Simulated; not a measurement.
**How far is this Hf2TaN2 from the hull?**

Level of theory: DFT PBE, scalar-relativistic, plane waves, PAW. Settings: cutoff 420 eV, Γ-centred meshes spaced at most about 0.3 Å⁻¹, and about 0.25 Å⁻¹ or finer for metals (2π included), Gaussian smearing. No spin polarisation.

Energies over the elements count from the elements' standard structures at the same level (N₂ as a molecule), with no fitted energy shifts.

All energies are static (0 K, no zero-point motion). These runs have no spin–orbit coupling, which can matter for Hf and Ta.

The competitors are the elements and 15 reference phases of this chemical system (from databases or known types, among them Hf2N, Hf3N2, Hf3N4, Hf3Ta, Hf4N3, HfN, HfTa, HfTaN2), relaxed at the same level; other known phases may be missing.

The candidate was reached from: random cell.

```cif
data_structure
_symmetry_space_group_name_H-M 'P 1'
_symmetry_Int_Tables_number 1
_cell_length_a 8.4412
_cell_length_b 8.4412
_cell_length_c 8.4412
_cell_angle_alpha 21.364
_cell_angle_beta 21.364
_cell_angle_gamma 21.364
_cell_volume 69.92
loop_
_atom_site_label
_atom_site_type_symbol
_atom_site_fract_x
_atom_site_fract_y
_atom_site_fract_z
_atom_site_occupancy
Hf1 Hf 0.56155 0.56155 0.56155 1
Hf2 Hf 0.43845 0.43845 0.43845 1
Ta1 Ta 0.00000 0.00000 0.00000 1
N1 N 0.71731 0.71731 0.71731 1
N2 N 0.28269 0.28269 0.28269 1
```

Task: Into what would it decompose?

Result: Its formation energy is -0.862 eV/atom. The lowest competing mixture at this composition is this:

```csv
phase,space group,source,share of atoms,ΔE_f (eV/atom)
Ta,-,element,0.2000,-0.0011
HfN,Fm-3m (No. 225),textbook type,0.8000,-1.657
```

The lowest database cell of Ta (-0.0011) lies slightly below the reference, hence the non-zero entry.

The mixture lies at -1.326 eV/atom, and the candidate lies 0.46 eV/atom above it. The candidate matches no cell in the subsets of the Crystallography Open Database and the Materials Project at hand. The margin is far too high for a likely synthesis.
